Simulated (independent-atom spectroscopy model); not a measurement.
Model calculation of the refractive index n = 1 − δ + i β from Henke atomic scattering factors, independent atoms; the tables cover 30 eV to 30 keV.

The intended calculation: YCoNi, density 7.503 g/cm³, photon energy 6930.3 eV.

Q: This was typed. What does the program do?

```yaml
formula: YCoNi
density: 7503   # g/cm3
photon_energy: 6930.3   # eV
```

A: It runs and returns δ = 2.837e-02, β = 1.248e-03. The density was typed in kg/m³, 1000 times too large, and δ and β scale with it. The sound input gives δ = 2.837e-05 and β = 1.248e-06.
